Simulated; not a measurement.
Sc2H2NO2:
```xyz
7
Lattice="3.2211 0.0000 0.0000 -1.6106 2.7896 0.0000 0.0000 0.0000 40.0000" Properties=species:S:1:pos:R:3 pbc="T T F"
H      0.0000     1.8597    16.5695
O      0.0000     1.8597    17.5401
Sc     1.6106     0.9299    18.7699
N      0.0000     0.0000    20.0000
Sc     0.0000     1.8597    21.2301
O      1.6106     0.9299    22.4599
H      1.6106     0.9299    23.4305
```
Free-standing layer in the xy plane with vacuum along z and no interaction between images.

Relaxed with PBE.

**Question.** Tabulate the total density of states from PBE (plane waves, PAW).

**Answer.** States/eV per cell of 7 atoms, means over 0.25 eV bins, energy of the bin centre from the Fermi level.

```tsv
E (eV)	total
-7.85	0.00
-7.60	0.00
-7.35	0.00
-7.10	0.00
-6.85	1.07
-6.60	2.98
-6.35	6.40
-6.10	2.12
-5.85	2.96
-5.60	5.47
-5.35	10.05
-5.10	0.95
-4.85	4.56
-4.60	1.84
-4.35	2.01
-4.10	6.43
-3.85	4.68
-3.60	2.87
-3.35	1.23
-3.10	0.38
-2.85	0.00
-2.60	0.00
-2.35	0.00
-2.10	0.00
-1.85	0.00
-1.60	0.00
-1.35	0.00
-1.10	0.00
-0.85	0.49
-0.60	0.93
-0.35	1.03
-0.10	1.74
0.15	2.64
0.40	1.51
0.65	1.94
0.90	2.39
1.15	3.04
1.40	2.53
1.65	2.62
1.90	3.39
```

Space group P-3m1 (M2XT2 MXene (fcc sites)-type). The layer was typed in or built on a layer type; whether it exists free-standing was not checked. The cell was relaxed with PBE under the symmetry of its start; whether a distortion lowers the energy is not shown. The workflow began spin-polarised and lost its moments.

Potentials: the later of the program's two PAW sets.
